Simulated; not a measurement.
CaB$_{6}$:
Space group Pm-3m (No. 221); a = b = c = 4.1370 Å, α = β = γ = 90.00°

```tsv
atom	site	symmetry	x	y	z
Ca	1a	m-3m	0.0000	0.0000	0.0000
B	6f	4m.m	0.2020	0.5000	0.5000
```

Relaxed with DFT-r²SCAN with PAW potentials. Indices refer to the conventional cell of Pm-3m, a = b = c = 4.1370 Å, α = β = γ = 90.00°.

Q: Simulate the powder diffraction pattern (Mo Kα, λ = 0.71073 Å; lines above 1 %) up to 2θ = 45°.

A: Simulated powder pattern, Mo Kα, λ = 0.71073 Å (kinematic, ideal powder, no thermal factors, no anomalous dispersion; the 30 strongest lines at most, above 1 %, up to 2θ = 45°):

```json
[
 {"2θ (°)": "9.86", "d (Å)": "4.137", "I/Imax (%)": "4.9", "hkl": "(100)"},
 {"2θ (°)": "13.96", "d (Å)": "2.925", "I/Imax (%)": "100", "hkl": "(110)"},
 {"2θ (°)": "17.11", "d (Å)": "2.388", "I/Imax (%)": "50", "hkl": "(111)"},
 {"2θ (°)": "19.78", "d (Å)": "2.068", "I/Imax (%)": "28", "hkl": "(200)"},
 {"2θ (°)": "22.15", "d (Å)": "1.850", "I/Imax (%)": "42", "hkl": "(210)"},
 {"2θ (°)": "24.29", "d (Å)": "1.689", "I/Imax (%)": "7.8", "hkl": "(211)"},
 {"2θ (°)": "28.12", "d (Å)": "1.463", "I/Imax (%)": "5.4", "hkl": "(220)"},
 {"2θ (°)": "29.87", "d (Å)": "1.379", "I/Imax (%)": "39", "hkl": "(221)+(300)"},
 {"2θ (°)": "31.52", "d (Å)": "1.308", "I/Imax (%)": "27", "hkl": "(310)"},
 {"2θ (°)": "33.11", "d (Å)": "1.247", "I/Imax (%)": "8.6", "hkl": "(311)"},
 {"2θ (°)": "36.08", "d (Å)": "1.147", "I/Imax (%)": "3.1", "hkl": "(320)"},
 {"2θ (°)": "37.50", "d (Å)": "1.106", "I/Imax (%)": "9.9", "hkl": "(321)"},
 {"2θ (°)": "40.19", "d (Å)": "1.034", "I/Imax (%)": "4.3", "hkl": "(400)"},
 {"2θ (°)": "41.49", "d (Å)": "1.003", "I/Imax (%)": "9.4", "hkl": "(322)+(410)"},
 {"2θ (°)": "42.75", "d (Å)": "0.975", "I/Imax (%)": "11", "hkl": "(330)+(411)"},
 {"2θ (°)": "43.98", "d (Å)": "0.949", "I/Imax (%)": "1.0", "hkl": "(331)"}
]
```

Symmetry was held in the r²SCAN relaxation.

Potentials: the later of the program's two PAW sets.
